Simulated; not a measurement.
Question: Each is relaxed and computed with PBE (plane waves, PAW). Which is the only one with a gap?
(A) HfSi, rock salt
(B) BiB, rock salt
(C) SiNi, rock salt
(D) NaI, rock salt

Answer: D, NaI, rock salt. NaI: gap 3.58 eV (direct); HfSi: metal; SiNi: metal; BiB: metal. Constructed cells (a structure type filled with these elements, in neither database checked): HfSi, rock salt; SiNi, rock salt; BiB, rock salt. Not the usual ambient phase: SiNi, rock salt. Began spin-polarised and lost the moments: SiNi, rock salt. Unstable at this level: SiNi, rock salt. All cells were relaxed under the symmetry of their starts (and spin orders); stability against distortions was not tested throughout. Rows with no word on spin ran without spin polarisation. Scalar-relativistic: spin–orbit coupling is off unless named, which matters more the heavier the elements.

Potentials: the later of the program's two PAW sets.
